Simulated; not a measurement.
**Structure search for YLu2F**

Theory: DFT PBE, scalar-relativistic, plane waves, PAW. All cells share a 420 eV cutoff and Γ-centred k meshes spaced at most about 0.3 Å⁻¹ (about 0.25 or finer for metals, 2π included). No spin polarisation.

Energies over the elements count from the elements' standard structures at the same level (F₂ as a molecule), with no fitted energy shifts.

All energies are static (0 K, no zero-point motion). Larger cells and other orderings weren't all tried, so the list isn't exhaustive.

Invented guesses were relaxed alike, and ends that match in structure were merged. ΔE counts from the first row. Coordination counts Lu or Y atoms around F (for each partner element, those within 1.25 times its shortest distance or 1.15 times the sum of covalent radii, where it is the nearest in units of that sum or under 1.3; the shortest distance is added where it exceeds 1.18 times the sum of covalent radii). The ends were matched against large subsets of the Crystallography Open Database and the Materials Project, so a missing match doesn't prove that a structure is unreported.

| # | reached from | type and space group | atoms | Å³/atom | coordination | ΔE (meV/atom) | gap on mesh (eV) | in databases |
| --- | --- | --- | --- | --- | --- | --- | --- | --- |
| 1 | PrYMg2 type (P4/mmm) | P4/mmm (No. 123) | 4 | 24.3 | F 8 from 3.0 Å | 0 | 0.00 | no match |
| 2 | random cell | P6/mmm (No. 191) | 4 | 30.3 | F 2 | 68 | 0.00 | no match |
| 3 | random cell | R-3m (No. 166) | 4 | 31.4 | F 2 | 127 | 0.00 | no match |
| 4 | random cell | P6/mmm (No. 191) | 4 | 34.0 | F 2 | 221 | 0.00 | no match |
| 5 | SrCaS2 type (P4/mmm) | P4/mmm (No. 123) | 4 | 26.3 | F 6 from 2.9 Å | 504 | 0.00 | no match |
| 6 | random cell | I4/mmm (No. 139) | 4 | 26.1 | F 6 from 2.9 Å | 594 | 0.00 | no match |
| 7 | random cell | P-6m2 (No. 187) | 4 | 30.9 | F 5 | 901 | 0.00 | no match |

The lowest: Space group P4/mmm (No. 123), tetragonal, a = 3.349 Å, c = 8.671 Å. Y is surrounded by 4 Y at 3.35 Å and 8 Lu at 3.44 Å; Lu has 4 F at 3.00 Å, 4 Lu at 3.35 Å, 4 Y at 3.44 Å and 1 Lu at 3.68 Å; F is surrounded by 8 Lu at 3.00 Å and 4 F at 3.35 Å. Its energy over the elements is −0.74 eV/atom. It lies below the elements, which doesn't yet make it stable against other compounds or structures. An observed structure of this formula, if there is one, may be missing.

```cif
data_structure
_symmetry_space_group_name_H-M 'P4/mmm'
_symmetry_Int_Tables_number 123
_cell_length_a 3.3488
_cell_length_b 3.3488
_cell_length_c 8.6710
_cell_angle_alpha 90.000
_cell_angle_beta 90.000
_cell_angle_gamma 90.000
_cell_volume 97.24
loop_
_atom_site_label
_atom_site_type_symbol
_atom_site_symmetry_multiplicity
_atom_site_Wyckoff_symbol
_atom_site_fract_x
_atom_site_fract_y
_atom_site_fract_z
_atom_site_occupancy
Y1 Y 1 b 0.00000 0.00000 0.50000 1
Lu1 Lu 2 h 0.50000 0.50000 0.21214 1
F1 F 1 a 0.00000 0.00000 0.00000 1
```

The second: Space group P6/mmm (No. 191), hexagonal, a = 5.816 Å, c = 4.132 Å. Y is surrounded by 2 F at 2.07 Å, 12 Lu at 3.94 Å and 2 Y at 4.13 Å; around Lu lie 3 Lu at 3.36 Å, 3 F at 3.36 Å, 6 Y at 3.94 Å and 2 Lu at 4.13 Å; around F lie 2 Y at 2.07 Å and 6 Lu at 3.36 Å. Counting Lu or Y atoms around F, the first has F 8 from 3.0 Å and the second has F 2. Cells relaxed within their symmetry can be saddle points. Some types were kept out of the candidates beforehand, so the set may lack a known form.
